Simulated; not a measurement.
Question: Write an input for a single-point calculation of ThF3 with PBEsol (scalar-relativistic), a cutoff of 420 eV (density cutoff 4 times that), a Γ-centred 10×10×10 mesh and Gaussian smearing of 0.05 eV, without spin polarisation. Forces, stress and eigenvalues are wanted. The structure:
```
CELL_PARAMETERS angstrom
0.0000000000 2.8831883895 2.8831883895
2.8831883895 0.0000000000 2.8831883895
2.8831883895 2.8831883895 0.0000000000
ATOMIC_POSITIONS crystal
Th 0.0000000000 0.0000000000 0.0000000000
F 0.5000000000 0.5000000000 0.5000000000
F 0.2500000000 0.2500000000 0.2500000000
F 0.7500000000 0.7500000000 0.7500000000
```

Answer: 
```yaml
crystal:
  lattice:
    - [0.0, 2.8831883895, 2.8831883895]
    - [2.8831883895, 0.0, 2.8831883895]
    - [2.8831883895, 2.8831883895, 0.0]
  atoms:
    - { symbol: Th, position: [0.0, 0.0, 0.0] }
    - { symbol: F, position: [0.5, 0.5, 0.5] }
    - { symbol: F, position: [0.25, 0.25, 0.25] }
    - { symbol: F, position: [0.75, 0.75, 0.75] }
basis:
  ecutwfc: 420
  ecutrho_ratio: 4
kpoints:
  mp_grid: { grid: [10, 10, 10] }
hamiltonian:
  xc: pbesol
scf:
  occupations: { method: gaussian, width: 0.05 }
output:
  forces: true
  stress: true
  eigenvalues: true
```

Run as written, it has 33 valence electrons, 941 plane waves at Γ, 48 symmetry operations and 47 irreducible k-points; it took 8 SCF iterations in all. 

The structure was built from a prototype; whether the compound forms in it isn't claimed.

Timing: the PBEsol single point behind this (4 atoms in its input) took 3.1 s on 4 threads (processor not recorded). The program was a development build.
